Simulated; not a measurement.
Ba:
```yaml
crystal:
  lattice:
    - [0.00000, 3.47516, 3.48062]
    - [2.46683, 0.00000, 3.48062]
    - [2.46683, 3.47516, 0.00000]
  atoms:
    - { symbol: Ba, position: [0.50000, 0.50000, 0.50000] }
```

Relaxed with PBE+D3(BJ). Special points in fractions of this cell's reciprocal vectors: Γ (0.000, 0.000, 0.000); Y (0.500, 0.000, 0.500); C0 (0.500, 0.250, 0.750); A0 (0.500, 0.750, 0.250); Z (0.500, 0.500, 0.000); B0 (0.997, 0.500, 0.497); D0 (0.003, 0.500, 0.503); T (0.000, 0.500, 0.500); G0 (0.003, 0.503, 0.500); H0 (0.997, 0.497, 0.500); L (0.500, 0.500, 0.500).

List the band energies nearest the Fermi level at these points for DFT-PBE+D3(BJ) with PAW potentials.

In eV from the Fermi level; about four levels below and three above (degenerate sets whole), none deeper than 8.9 eV; points with the same levels are listed once.

```
k         below           above
--  -----------  --------------
Γ         -2.76  1.89 1.90 1.92
Y         -0.91  0.68 1.42 3.38
C0            –  0.57 0.58 0.59
Z         -0.91  0.68 1.41 3.40
B0  -0.62 -0.61  4.22 4.24 4.25
L         -0.92  0.70 1.40 3.36
```

Space group I4/mmm (nearly bcc (W type)). The cell lies within 0.08 Å of space group Im-3m (bcc (W type)), so the lower symmetry may be a remainder of the relaxation. Symmetry was held in the PBE+D3(BJ) relaxation. The pairwise dispersion correction was not fitted to metals. Point labels and valley counts follow the cell and symmetry of the run, lower than the named group. Spin–orbit coupling is left out wherever it is not named.

Potentials: the later of the program's two PAW sets.
